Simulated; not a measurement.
Data:

TaC:
```xyz
2
Lattice="0.0000 2.2309 2.2309 2.2309 0.0000 2.2309 2.2309 2.2309 0.0000" Properties=species:S:1:pos:R:3 pbc="T T T"
C      0.0000     0.0000     0.0000
Ta     2.2309     2.2309     2.2309
```

This is the r²SCAN-relaxed structure.

### Question
All from r²SCAN (plane waves, PAW), unless another level is named. Estimate the Hill bulk and shear moduli.

### Answer
339 and 232 GPa.

### Question
What about the highest zone-centre frequency?

### Answer
539 cm⁻¹.

### Question
Give the elastic constants (relaxed ions, GPa).

### Answer
C11 = 750, C12 = 134, C44 = 192.

Space group Fm-3m (rock salt). Symmetry was held in the r²SCAN relaxation; of distortions, only those at the zone centre were tested. The run is not spin-polarised. As this level gives no gap, shear constants depend on the k-mesh and smearing (Fermi–Dirac, 0.1 eV here). As this level gives no gap, phonon frequencies hold no LO–TO term and depend on the k-mesh and smearing (Fermi–Dirac, 0.1 eV here). Spin–orbit coupling is left out wherever it is not named.

Potentials: the later of the program's two PAW sets.
